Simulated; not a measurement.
## AcAg₃ (AuCu3-type structure)

Method: PBEsol, scalar-relativistic; no spin polarisation; PAW, 600 eV, Γ-centred 8×8×8 mesh, 0.05 eV Gaussian smearing. The datasets are the program's generated set soft_2.

```xyz
4
Lattice="4.5795 0.0000 0.0000 0.0000 4.5795 0.0000 0.0000 0.0000 4.5795" Properties=species:S:1:pos:R:3 pbc="T T T"
Ac    0.0000    0.0000    0.0000
Ag    0.0000    2.2897    2.2897
Ag    2.2897    2.2897    0.0000
Ag    2.2897    0.0000    2.2897
```

This is a trial structure made by placing the elements on a prototype's sites, so it needn't be the stable form.

The cell has space group Pm-3m (read at 0.01 Å). In it the stress is 0.04, 0.04, 0.04, 0.00, 0.00, 0.00 GPa and the largest force component 0.000 eV/Å. Each change below starts from this cell, without further relaxation. Stress is in GPa, positive in compression, in the order xx, yy, zz, yz, xz, xy; energies are counted from the cell above and are free energies with the smearing's entropy, which match forces and stress in a metal.

Question: What happens when atom 3 (Ag) is moved by 0.02 Å along y?

Answer: The energy changes by 0.5 meV per cell, and the force on it along the shift is -0.051 eV/Å (−F/u = 2.56 eV/Å²). Stress: 0.05, 0.05, 0.05, 0.00, 0.00, 0.00.
```
atom  Fx (eV/Å)      Fy     Fz
 Ac1      0.000   0.055  0.000
 Ag2      0.000  -0.003  0.000
 Ag3      0.000  -0.051  0.000
 Ag4      0.000  -0.002  0.000
```

Question: A single strain component, atoms carried along, gave the stress 0.75, 0.48, 0.75, 0.00, 0.00, 0.00. Which component, and about how large?

Answer: An engineering strain of -1 % in yy; the energy changes by 1.5 meV per cell.

Scalar-relativistic only: spin–orbit splittings of the heavy atoms' levels are missing.

Cost: 3 timed runs behind this (PBEsol single point; inputs of 4 atoms) needed 10 to 24 s of wall time each, on 4 threads (processor not recorded). The program was a development build.
